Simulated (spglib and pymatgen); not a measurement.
Space group P-3m1 (No. 164); a = b = 3.842 Å, c = 6.486 Å, α = β = 90.00°, γ = 120.00°

| atom | site | symmetry | x | y | z |
|---|---|---|---|---|---|
| Sn | 1a | -3m. | 0.0000 | 0.0000 | 0.0000 |
| Se | 2d | 3m. | 0.3333 | 0.6667 | 0.2429 |

**Question.** Do the factor-group analysis of the Γ-point phonons.

**Answer.** Point group -3m, 3 atoms in the primitive cell, 9 modes. Γ = A1g + Eg + 2A2u + 2Eu. Acoustic: A2u + Eu. IR active: A2u + Eu. Raman active: A1g + Eg. Silent: none. (Labels as in phonopy's character tables, standard setting.)

**Question.** State what symmetry allows for the dielectric, piezoelectric and elastic tensors.

**Answer.** 
- Point group = -3m
- Centre of inversion = yes
- Chiral (Sohncke) group = no
- Spontaneous polarisation = forbidden
- Dielectric tensor = 2 independent; non-zero ε11, ε22, ε33
- Piezoelectric tensor = all zero
- Elastic tensor = 6 independent; non-zero C11, C12, C13, C14, C22, C23, C24, C33, C44, C55, C56, C66

(Cartesian frame: a along x, b in the xy plane; Voigt indices.)

Structure: Materials Project mp-665, relaxed with DFT. Worked out with spglib and pymatgen to 0.01 Å.
